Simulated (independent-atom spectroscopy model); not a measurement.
Angle-resolved photoemission from 6.4 nm Ga₂O₃ on SiO₂

Model calculation of the angle-resolved photoelectron peak ratio of a uniform film on a substrate, with effective attenuation lengths from TPP-2M inelastic mean free paths (nominal band gaps) corrected for elastic scattering by the single-scattering albedo, Dirac-Hartree-Slater cross sections, magic-angle geometry in the dipole approximation. Angles are from the surface normal. Film Ga₂O₃ (5.73 g/cm³) on SiO₂ (2.2 g/cm³), photon energy 1486.7 eV, peaks Ga 2p3/2 (film) and Si 2s (substrate).

Attenuation lengths: 0.721 nm for the film peak in the film, 2.04 nm for the substrate peak in the film and 3.46 nm in the substrate.

The ratio is R = R∞·[1 − exp(−d/(L_f cos θ))]/exp(−d/(L_s cos θ)), with L_f and L_s the first two lengths and R∞ = 7.750 the ratio of the bulk signals, which holds the third.

```tsv
emission angle (°)	film/substrate ratio
0	178
10	187
20	218
30	289
```
